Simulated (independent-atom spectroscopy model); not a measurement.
**X-ray reflectivity of La₂O₃ / SiC**

Model calculation of the specular X-ray reflectivity by Parratt recursion with Névot-Croce roughness and Henke factors; no beam divergence or background; θ is the grazing angle of incidence, not 2θ. Photon energy 8047.8 eV; layers from the top.

| layer | density (g/cm³) | thickness (nm) | roughness of its top (nm) |
| --- | --- | --- | --- |
| La₂O₃ | 5.96 | 23.9 | 0.11 |
| SiC | 3.21 | substrate | 0.26 |

| θ (°) | log₁₀ R |
| --- | --- |
| 0.09 | -0.04 |
| 0.13 | -0.05 |
| 0.17 | -0.08 |
| 0.21 | -0.11 |
| 0.25 | -0.15 |
| 0.29 | -0.24 |
| 0.33 | -0.48 |
| 0.37 | -1.05 |
| 0.41 | -1.16 |
| 0.45 | -1.40 |
| 0.49 | -1.89 |
| 0.53 | -1.86 |
| 0.57 | -1.84 |
| 0.61 | -2.16 |
| 0.65 | -2.54 |
| 0.69 | -2.37 |
| 0.73 | -2.33 |
| 0.77 | -2.60 |
| 0.81 | -2.99 |
| 0.85 | -2.83 |
| 0.89 | -2.70 |
| 0.93 | -2.88 |
| 0.97 | -3.29 |
| 1.01 | -3.27 |
| 1.05 | -3.05 |
| 1.09 | -3.10 |
| 1.13 | -3.43 |
| 1.17 | -3.67 |
| 1.21 | -3.40 |
| 1.25 | -3.32 |
| 1.29 | -3.53 |
| 1.33 | -3.91 |
| 1.37 | -3.79 |
| 1.41 | -3.57 |
| 1.45 | -3.63 |
| 1.49 | -3.96 |
| 1.53 | -4.15 |
| 1.57 | -3.87 |
| 1.61 | -3.78 |
| 1.65 | -3.97 |

The reflectivity stays below one half from 0.33° on. Away from its ends the grid shows 7 minima deeper than 0.02 in log₁₀ R, and log₁₀ R is -4.0 at 1.65°.
